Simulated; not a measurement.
Rigid (100) slab of ScAl, space group Pm-3m (No. 221):

```yaml
crystal:
  lattice:
    - [3.37910, 0.00000, 0.00000]
    - [0.00000, 3.37910, 0.00000]
    - [0.00000, 0.00000, 25.44775]
  atoms:
    - { symbol: Sc, position: [0.50000, 0.50000, 0.33402] }
    - { symbol: Al, position: [0.00000, 0.00000, 0.40041] }
    - { symbol: Sc, position: [0.50000, 0.50000, 0.46680] }
    - { symbol: Al, position: [0.00000, 0.00000, 0.53355] }
    - { symbol: Sc, position: [0.50000, 0.50000, 0.60072] }
    - { symbol: Al, position: [0.00000, 0.00000, 0.66154] }
```

Level of theory: DFT PBE, scalar-relativistic, plane waves, PAW. Cutoff 420 eV; k points 9×9×1 on the computed 7-atom cell (Γ-centred); Gaussian smearing, width 0.10 eV; no spin polarisation. The cell repeats along c with a dipole correction in the vacuum.

An adatom of Zn is held over the places (i/6, j/6) of the 1×1 surface cell, counted from the highest atom (Al), and only its height relaxes; one adatom per 11.4 Å².

Heights over the highest slab atom in Å:

```
i j=0   j=1   j=2   j=3   j=4   j=5
0  2.64  2.58  2.35  2.10  2.35  2.58
1  2.58  2.51  2.29  2.03  2.29  2.51
2  2.35  2.29  2.05  1.75  2.05  2.29
3  2.10  2.03  1.75  1.47  1.75  2.03
4  2.35  2.29  2.05  1.75  2.05  2.29
5  2.58  2.51  2.29  2.03  2.29  2.51
```

Q: Among these places, where is the adatom most and least stable, and how far apart in energy?

A: Lowest at (i, j) = (3, 3); highest at (0, 0), 0.27 eV above. All energies in eV:

```
i j=0   j=1   j=2   j=3   j=4   j=5
0  0.27  0.26  0.24  0.19  0.24  0.26
1  0.26  0.26  0.24  0.18  0.24  0.26
2  0.24  0.24  0.21  0.13  0.21  0.24
3  0.19  0.18  0.13  0.00  0.13  0.18
4  0.24  0.24  0.21  0.13  0.21  0.24
5  0.26  0.26  0.24  0.18  0.24  0.26
```

Wall-clock times, where recorded: PBE cell relaxation (2 atoms), 4.8 s on 2 threads; PBE relaxation (11 runs, 6 to 7 atoms), 21 s to 2.6 min each on one thread. They ran on AMD EPYC 7R43 (Zen 3) or Intel Xeon 6975P-C (Granite Rapids). Launch command of the longest: `dft run input.yaml --threads 1 --pin off --max-ram 2560MiB --backend cpu --events-out ev --progress --plain --runs-dir out`. Each time covers all that its run computed. The hosts were shared with other jobs. The program was a development build.
